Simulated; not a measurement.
### Question
AlN (rock salt, Fm-3m) is relaxed with r²SCAN (plane waves, PAW). What lattice parameters of the conventional cell result?

### Answer
a = 4.036 Å.

### Question
Is it a metal or does it have a gap at this level?

### Answer
A gap of 5.53 eV, indirect.

This is a known high-pressure phase of the composition, computed here at zero pressure and temperature. The r²SCAN relaxation kept the symmetry of its start; whether a distortion lowers the energy is not shown. The volume moved by -17 % from the start of the relaxation.

Potentials: the earlier of the program's two PAW sets.
